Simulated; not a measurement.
## RaSe: competing structure types

Method: PBEsol, scalar-relativistic; spin polarisation where moments were expected; PAW, 600 eV, Gaussian smearing of 0.05 eV.

7 relaxed cells of RaSe are compared, each from another structure type and at zero pressure. Energies are at 0 K and, with meshes that differ between cells, good to about 5 meV/atom.

Q: Which of these relaxed cells, the lowest five of the 7, lies lowest?
A. Space group Cmcm. The conventional cell has a = 4.302 Å, b = 12.508 Å, c = 5.214 Å, α = 90.00°, β = 90.00°, γ = 90.00°. Ra (atom 1) has 7 Se at 3.29 to 3.66 Å as nearest neighbours. Around Se (atom 3) lie 7 Ra at 3.29 to 3.66 Å.
B. Space group P-6m2. The conventional cell has a = 4.575 Å, b = 4.575 Å, c = 4.172 Å, α = 90.00°, β = 90.00°, γ = 120.00°. Around Ra (atom 1) lie 6 Se at 3.37 Å. Se (atom 2) has 6 Ra at 3.37 Å as nearest neighbours.
C. Space group P6_3/mmc. The conventional cell has a = 4.656 Å, b = 4.656 Å, c = 8.194 Å, α = 90.00°, β = 90.00°, γ = 120.00°. Ra (atom 1) is surrounded by 6 Se at 3.38 Å. Se (atom 3) has 6 Ra at 3.38 Å as nearest neighbours.
D. Space group Fm-3m. Conventional cell: a = 6.747 Å, b = 6.747 Å, c = 6.747 Å, α = 90.00°, β = 90.00°, γ = 90.00°. Around Ra (atom 1) lie 6 Se at 3.37 Å. Se (atom 2) has 6 Ra at 3.37 Å as nearest neighbours.
E. Space group P6_3/mmc. The conventional cell has a = 4.623 Å, b = 4.623 Å, c = 8.155 Å, α = 90.00°, β = 90.00°, γ = 120.00°. Ra (atom 1) has 6 Se at 3.36 Å as nearest neighbours. Se (atom 3) is surrounded by 6 Ra at 3.36 Å.

A: D. It is the rocksalt start (final group Fm-3m); the next lies 45 meV/atom higher.

```csv
start,final group,ΔE (meV/atom),V (Å³/atom),gap (eV),B0 (GPa),unlike neighbours of Ra,their mean distance (Å)
rocksalt,Fm-3m,0,38.39,2.06,37,6,3.37
antiNiAs,P6_3/mmc,45,37.73,1.66,36,6,3.36
NiAs-type,P6_3/mmc,85,38.47,2.11,35,6,3.38
CrB-type,Cmcm,91,35.07,1.89,34,7,3.45
WC-type,P-6m2,111,37.82,1.61,34,6,3.37
CsCl-type,Pm-3m,112,32.30,1.52,42,8,3.47
zincblende,F-43m,288,50.94,1.90,24,4,3.21
```

Unlike neighbours are counted within 20 % of the shortest unlike distance from the first Ra site.

The lowest is the rocksalt start (final group Fm-3m), 45 meV/atom under the antiNiAs start (final group P6_3/mmc); for scale, kT at 300 K is 26 meV. The bonds lengthen as the coordination of Ra rises (3.21 Å with 4 neighbours, 3.37 Å with 6 neighbours, a mean of 4 cells, 3.45 Å with 7 neighbours, 3.47 Å with 8 neighbours), since the same electrons are shared among more bonds, and yet the volume falls (50.9, 38.1, 35.1, 32.3 Å³/atom), because higher coordination packs the atoms more densely.

Only the structures tried are compared; a structure that wasn't tried may lie lower. Spin–orbit coupling is left out, which matters for the heaviest elements here. The PAW datasets were made for PBE. Gaps are (generalised) Kohn–Sham gaps.

All runs used the PAW datasets of the set soft_2.

Wall-clock times with 2 to 4 atoms in the input, where recorded: PBEsol single point (19 runs), 1.1 to 26 s each; PBEsol fixed-volume relaxation (16 runs), 8.2 to 28 s each. They ran on 4 threads of various AMD EPYC, Arm Neoverse and Intel Xeon processors (where recorded). Launch command of the longest: `dft run input.yaml --threads 4 --pin off --max-ram 4096MiB --backend cpu --events-out ev --progress --plain --runs-dir out`. Each time covers all that its run computed. Some hosts were shared, and the program was a development build.
